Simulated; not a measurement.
# La3Si2F: balancing the decomposition

All numbers below come from DFT PBE, scalar-relativistic, plane waves, PAW. All cells share a 420 eV cutoff and Γ-centred k meshes spaced at most about 0.3 Å⁻¹ (about 0.25 or finer for metals, 2π included). No spin polarisation.

Energies over the elements count from the elements' standard structures at the same level (F₂ as a molecule), with no fitted energy shifts.

All energies are static (0 K, no zero-point motion).

A trial structure of La3Si2F (reached from: Ba2H3Br type (P-3m1); relaxed: space group P-3m1 (No. 164), a = 5.250 Å, c = 6.145 Å) has a formation energy of -1.060 eV/atom. At its composition the lowest mixture among the elements and 7 reference phases computed alike (others may be missing) consists of these:

```csv
phase,source,ΔE_f (eV/atom)
LaF3 (P-3c1),Materials Project,-4.139
LaSi (Cmcm),Materials Project,-0.750
La5Si3 (I4/mcm),Materials Project,-0.602
```

Question: Write the balanced decomposition and find its energy per atom, per formula unit and per mole of formula units.

Answer: Balancing La, Si and F gives 3 La3Si2F → LaF3 + 3 LaSi + La5Si3. The left side holds 18 atoms, and the products take 4/18 (LaF3), 6/18 (LaSi) and 8/18 (La5Si3) of them. The mixture therefore lies at 4/18 × (-4.139) + 6/18 × (-0.750) + 8/18 × (-0.602) = -1.437 eV/atom. The reaction energy is -1.437 − (-1.060) = -0.377 eV/atom. Times 6 atoms that is -2.262 eV per La3Si2F, and times 96.485 it is -218 kJ per mole of La3Si2F. Decomposition is downhill, so the trial structure is unstable against this mixture.
